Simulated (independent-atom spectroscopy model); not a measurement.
## Microprobe k-ratios of BaMgF₄

Material: BaMgF₄, density 4.547 g/cm³ (from a cell in the Crystallography Open Database). k-ratios are calculated against notional pure-element standards by Monte Carlo with 8000 tracks; absorption is included, secondary fluorescence is not, and H to Be give no line. Absorption of lines under 1 keV comes from tables that are poor there, so their k-ratios are uncertain by tens of per cent; lines near an edge of the matrix are ill-defined too.

Beam 15 keV at normal incidence, take-off angle 52.5°.

```
 line  mass share (%)  k-ratio  k / mass fraction  escaping fraction  mean depth (nm)
Ba Lα            57.8    0.491               0.85               0.96              330
Mg Kα            10.2   0.0550               0.54               0.41              410
 F Kα            32.0    0.296               0.93               0.62              430
```

Run: 0.57 s of CPU time on 1 thread of Intel(R) Xeon(R) Processor @ 2.60GHz (shared host), peak memory 0.87 GiB. The time includes the standards where they had not yet been cached.
